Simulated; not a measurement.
MgH2 in space group Pbcn (No. 60; Mg on 4c, H on 8d) under volume change, LDA in a plane-wave PAW code, shape and atoms relaxed at each volume.

```tsv
V (Å³/atom)	E − E(relaxed) (meV/atom)	P (GPa)	gap on the k-mesh (eV)
8.668	13.8	5.48	3.34
8.954	(withheld)	(withheld)	(withheld)
9.240	1.4	1.61	3.35
9.526	0.0	-0.01	3.33
9.811	(withheld)	(withheld)	(withheld)
10.097	5.1	-2.72	3.28
10.383	11.0	-3.86	3.25
```

### Question
Fill in the missing entries.

### Answer

- 9.811, E − E(relaxed) (meV/atom): 1.3
- 9.811, P (GPa): -1.45
- 9.811, gap on the k-mesh (eV): 3.31
- 8.954, E − E(relaxed) (meV/atom): 5.9
- 8.954, P (GPa): 3.44
- 8.954, gap on the k-mesh (eV): 3.36

### Question
What does a third-order Birch–Murnaghan fit give for V₀, B₀ and B′?

### Answer
V₀ = 9.52 Å³/atom, B₀ = 50.9 GPa, B′ = 2.9.

The first step of the workflow began from a Materials Project structure, measured or hypothetical; the Crystallography Open Database copy checked does not list it. It is not the phase usual at ambient conditions (space group No. 136). The LDA relaxation kept the symmetry of its start; phonons on a q-mesh show no instability.

Potentials: the later of the program's two PAW sets.
